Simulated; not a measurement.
RbBr (rock salt, Fm-3m) under volume change, the unnamed program at the r²SCAN level (PAW), scaled uniformly.

| V (Å³/atom) | E − E(relaxed) (meV/atom) | P (GPa) | gap on the k-mesh (eV) |
|---|---|---|---|
| 37.791 | 17.8 | 1.68 | 5.15 |
| 39.037 | 7.4 | 1.01 | 5.05 |
| 40.283 | (withheld) | (withheld) | (withheld) |
| 41.528 | 0.0 | 0.00 | 4.89 |
| 42.774 | (withheld) | (withheld) | (withheld) |
| 44.020 | 5.8 | -0.70 | 4.74 |
| 45.266 | 12.4 | -0.97 | 4.68 |

Q: Fill in the missing entries.

A: 
- 42.774, E − E(relaxed) (meV/atom): 1.5
- 42.774, P (GPa): -0.38
- 42.774, gap on the k-mesh (eV): 4.81
- 40.283, E − E(relaxed) (meV/atom): 1.7
- 40.283, P (GPa): 0.46
- 40.283, gap on the k-mesh (eV): 4.97

Q: What does a third-order Birch–Murnaghan fit give for V₀, B₀ and B′?

A: V₀ = 41.53 Å³/atom, B₀ = 14.0 GPa, B′ = 5.1.

Q: How does the gap respond to pressure near equilibrium?

A: dE_g/d ln V ≈ -2.6 eV, so dE_g/dP = −(dE_g/d ln V)/B₀ ≈ 180 meV/GPa (for the gap sampled on this mesh).

The cell was relaxed with r²SCAN under the symmetry of its start; phonons on a q-mesh show no instability. Spin–orbit coupling is left out wherever it is not named.

Potentials: the later of the program's two PAW sets.
